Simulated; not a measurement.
This input for ThF3 in the BiF3-type structure was spoiled on purpose:

```yaml
crystal:
  lattice:
    - [0.0, 2.8652930545, 2.8652930545]
    - [2.8652930545, 0.0, 2.8652930545]
    - [2.8652930545, 2.8652930545, 0.0]
  atoms:
    - { symbol: Th, position: [0.0, 0.0, 0.0], spin: 2.0 }
    - { symbol: F, position: [0.5, 0.5, 0.5] }
    - { symbol: F, position: [0.25, 0.25, 0.25] }
    - { symbol: F, position: [0.75, 0.75, 0.75] }
basis:
  ecutwfc: 420
  ecutrho_ratio: 4
kpoints:
  mp_grid: { grid: [10, 10, 10] }
hamiltonian:
  xc: lda
scf:
  occupations: { method: gaussian, width: 0.05 }
  max_iter: 50
output:
  forces: true
  stress: true
```

Launched as:
```sh
dft run input.yaml --threads 4 --pin off --max-ram 4096MiB --backend cpu --events-out ev --progress --plain --runs-dir out
```

Task: What is wrong with it?

Result: A moment without spin polarisation. Against the sound input: crystal.atoms[0].spin: 2.0 (the cap on iterations is only a precaution).

What the program printed:

```
Error: inconsistent input (magnetization.spin_polarized): false but per-atom `spin:`, `per_species`, `initial_magnetization`, `magnetic_field`, or `spin_locking` is set
```

The input was refused before any iteration. It took about 0.02 core-seconds on a shared host. The run before the change (LDA, 420 eV, 10×10×10 mesh) gave:

| run | P (GPa) | gap on the mesh (eV) | cell moment (μB) | largest force component (eV/Å) |
| --- | --- | --- | --- | --- |
| sound | 0.0 | metal | – | 0.000 |

The start was a prototype's sites filled with these elements, not a measured cell.

Of that run: The cell is a metal with an odd number of electrons, and spin polarisation wasn't tried.
